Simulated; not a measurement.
YBrO in space group P4/nmm (No. 129; Y on 2c, Br on 2c, O on 2a) under volume change, r²SCAN+D4 in a plane-wave PAW code, shape and atoms relaxed at each volume.

| V (Å³/atom) | E − E(relaxed) (meV/atom) | P (GPa) | gap on the k-mesh (eV) |
|---|---|---|---|
| 18.637 | 16.2 | 3.21 | 4.91 |
| 19.252 | [?] | [?] | [?] |
| 19.866 | 1.5 | 0.83 | 4.94 |
| 20.481 | 0.0 | -0.01 | 5.01 |
| 21.095 | [?] | [?] | [?] |
| 21.710 | 3.9 | -0.86 | 5.20 |
| 22.324 | 7.5 | -0.97 | 5.28 |

Problem. What belongs in the gaps?

Solution. 
- 19.252, E − E(relaxed) (meV/atom): 6.6
- 19.252, P (GPa): 1.89
- 19.252, gap on the k-mesh (eV): 4.90
- 21.095, E − E(relaxed) (meV/atom): 1.1
- 21.095, P (GPa): -0.55
- 21.095, gap on the k-mesh (eV): 5.10

Problem. What does a third-order Birch–Murnaghan fit give for V₀, B₀ and B′?

Solution. V₀ = 20.51 Å³/atom, B₀ = 20.6 GPa, B′ = 11.4.

The first step of the workflow began from a Materials Project structure, measured or hypothetical; the Crystallography Open Database copy checked does not list it. Its standing as an ambient phase is unchecked. Symmetry was held in the r²SCAN+D4 relaxation; its stability against distortions is not shown here. The run is not spin-polarised. Spin–orbit coupling is left out wherever it is not named.

Potentials: the later of the program's two PAW sets.
